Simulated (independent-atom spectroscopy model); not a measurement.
**X-ray reflectivity of LiF / CeO₂ / Si**

Model calculation of the specular X-ray reflectivity by Parratt recursion with Névot-Croce roughness and Henke factors; no beam divergence or background; θ is the grazing angle of incidence, not 2θ. Photon energy 8047.8 eV; layers from the top.

```csv
layer,density (g/cm³),thickness (nm),roughness of its top (nm)
LiF,2.58,8.63,0.29
CeO₂,6.45,18.7,0.41
Si,2.33,substrate,0.19
```

(θ (°), log₁₀ R): (0.090, 0.00), (0.130, -0.01), (0.170, -0.02), (0.210, -0.03), (0.250, -0.06), (0.290, -0.16), (0.330, -0.48), (0.370, -1.22), (0.410, -2.25), (0.450, -1.79), (0.490, -1.46), (0.530, -1.68), (0.570, -2.34), (0.610, -2.20), (0.650, -2.02), (0.690, -2.30), (0.730, -3.21), (0.770, -4.03), (0.810, -3.45), (0.850, -3.49), (0.890, -3.03), (0.930, -2.88), (0.970, -3.16), (1.010, -3.89), (1.050, -3.26), (1.090, -2.98), (1.130, -3.13), (1.170, -3.79), (1.210, -4.93), (1.250, -3.90), (1.290, -3.93), (1.330, -4.13), (1.370, -3.89), (1.410, -3.87), (1.450, -4.44), (1.490, -4.71), (1.530, -3.85), (1.570, -3.69), (1.610, -3.95), (1.650, -4.95), (1.690, -4.78), (1.730, -4.28), (1.770, -4.41), (1.810, -4.78), (1.850, -4.64), (1.890, -4.63), (1.930, -5.39), (1.970, -5.21), (2.010, -4.42), (2.050, -4.30), (2.090, -4.63), (2.130, -6.08), (2.170, -5.05), (2.210, -4.68), (2.250, -4.85), (2.290, -5.38), (2.330, -5.27), (2.370, -5.17), (2.410, -5.73), (2.450, -5.67)

The reflectivity stays below one half from 0.33° on. Away from its ends the grid shows 14 minima deeper than 0.02 in log₁₀ R, and log₁₀ R is -5.7 at 2.45°.
